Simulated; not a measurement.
B$_{6}$P:
```yaml
crystal:
  lattice:
    - [2.98983, 1.72618, 3.94324]
    - [-2.98983, 1.72618, 3.94324]
    - [0.00000, -3.45236, 3.94324]
  atoms:
    - { symbol: B, position: [0.18390, 0.71751, 0.18390] }
    - { symbol: B, position: [0.81610, 0.28249, 0.81610] }
    - { symbol: B, position: [0.18390, 0.18390, 0.71751] }
    - { symbol: B, position: [0.81610, 0.81610, 0.28249] }
    - { symbol: B, position: [0.71751, 0.18390, 0.18390] }
    - { symbol: B, position: [0.28249, 0.81610, 0.81610] }
    - { symbol: B, position: [0.01277, 0.32656, 0.01277] }
    - { symbol: B, position: [0.98723, 0.67344, 0.98723] }
    - { symbol: B, position: [0.01277, 0.01277, 0.32656] }
    - { symbol: B, position: [0.98723, 0.98723, 0.67344] }
    - { symbol: B, position: [0.32656, 0.01277, 0.01277] }
    - { symbol: B, position: [0.67344, 0.98723, 0.98723] }
    - { symbol: P, position: [0.40515, 0.40515, 0.40515] }
    - { symbol: P, position: [0.59485, 0.59485, 0.59485] }
```

Cartesian axes are those of the cell as given.

**Question.** Give the high-frequency dielectric tensor and the Born effective charge tensors of the independent atoms from DFPT, the unnamed program at the r²SCAN level (PAW).

**Answer.** 
ε∞:
```
7.30  0.00  0.00
0.00  7.30  0.00
0.00  0.00  7.27
```
Z* of atom 1 (B), rows: field, columns: displacement, in e:
```
 0.05  -0.33   0.13
-0.33  -0.33  -0.08
 0.28  -0.16  -0.39
```
Z* of atom 7 (B), rows: field, columns: displacement, in e:
```
-0.05  -0.14  -0.20
-0.14  -0.21   0.12
-0.32   0.18   0.01
```
Z* of atom 13 (P), rows: field, columns: displacement, in e:
```
0.81  0.00  0.00
0.00  0.81  0.00
0.00  0.00  1.13
```

Static charges for comparison (Bader): B1 +0.13, B7 +0.13, P13 -0.79 e. Born charges measure polarisation by displacement and can exceed these by far.

Space group R-3m. The first step of the workflow began from a Materials Project structure, measured or hypothetical; the Crystallography Open Database copy checked does not list it. Its standing as an ambient phase is unchecked. Symmetry was held in the r²SCAN relaxation; its stability against distortions is not shown here.

Potentials: the later of the program's two PAW sets.
